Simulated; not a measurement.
Te2Rh:
```xyz
3
Lattice="3.9640 0.0000 0.0000 -1.9820 3.4329 0.0000 0.0000 0.0000 5.4982" Properties=species:S:1:pos:R:3 pbc="T T T"
Rh     0.0000     0.0000     0.0000
Te     0.0000     2.2886     1.3710
Te     1.9820     1.1443     4.1272
```

Relaxed with PBE. Special points in fractions of this cell's reciprocal vectors: Γ (0.000, 0.000, 0.000); M (0.500, 0.000, 0.000); K (0.333, 0.333, 0.000); A (0.000, 0.000, 0.500); L (0.500, 0.000, 0.500); H (0.333, 0.333, 0.500).

Q: List the band energies nearest the Fermi level at these points for plane-wave PAW PBE.

A: In eV from the Fermi level; about four levels below and three above (degenerate sets whole), none deeper than 8.9 eV; points with the same levels are listed once.

| k | below | above |
|---|---|---|
| Γ | -4.11 -4.11 -2.03 -2.03 -1.06 | 0.47 0.47 1.91 |
| M | -2.24 -1.65 -1.59 -1.16 | 1.35 3.14 5.00 |
| K | -1.83 -1.53 -0.61 -0.61 | 0.83 0.83 4.39 |
| A | -1.68 -0.06 -0.06 -0.01 | 3.03 3.03 5.10 |
| L | -1.66 -1.45 -1.42 -0.19 | 1.61 2.55 4.96 |
| H | -2.61 -2.61 -1.77 -1.12 -1.12 | 2.86 2.86 7.10 7.10 |

Space group P-3m1. The workflow started from an entry of the Crystallography Open Database (COD), which files this formula under 2 space groups. Whether it is the stable phase at ambient conditions was not checked. The PBE relaxation kept the symmetry of its start; whether a distortion lowers the energy is not shown. No spin polarisation was allowed. A crystal of weakly bound layers computed without a dispersion correction: the cell and the soft elastic constants depend strongly on that. With an odd number of electrons in the cell and no spin polarisation, the count alone makes it a metal. Spin–orbit coupling is left out wherever it is not named.

Potentials: the later of the program's two PAW sets.
